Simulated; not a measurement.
A generated cell, in the space group of a known form (sites not compared), of HfN: Fm-3m (No. 225), cF8, rock salt type; a = 4.5254 Å, b = 4.5254 Å, c = 4.5254 Å, α = 90.00°, β = 90.00°, γ = 90.00°; Hf 4b (0.500, 0.500, 0.500); N 4a (0.000, 0.000, 0.000). Level of theory: r2SCAN (plane waves to 500 eV, PAW, scalar-relativistic). Element references, the lowest calculated here: Hf (P6₃/mmc), N (Pa-3); gases are represented by their molecular solids.

Total energies (eV/atom, σ → 0; comparable only within this code, potentials and settings):

```csv
phase,E (eV/atom)
HfN (Fm-3m),-8060.816
Hf (P6₃/mmc),-15733.063
N (Pa-3),-384.828
```

What is the formation energy of this Fm-3m form of HfN from the elements?

E_f = -8060.816 − [1 × (-15733.063) + 1 × (-384.828)] / 2 = -1.87 eV/atom (-3.7 eV per formula unit).

A lower structure of this composition may exist.

Static energies, no anion corrections, no zero-point energy. Values are rounded to 0.01 eV/atom. Not shown to be the ambient phase of their composition (a lower form may be missing, and a cell relaxed within its start's symmetry can be a saddle point): HfN (Fm-3m). Spin-orbit coupling is missing from these energies, which matters for elements this heavy. The compounds carry no spin polarisation. The relaxed primitive cell holds an odd number of electrons. A magnetic state may lie lower.
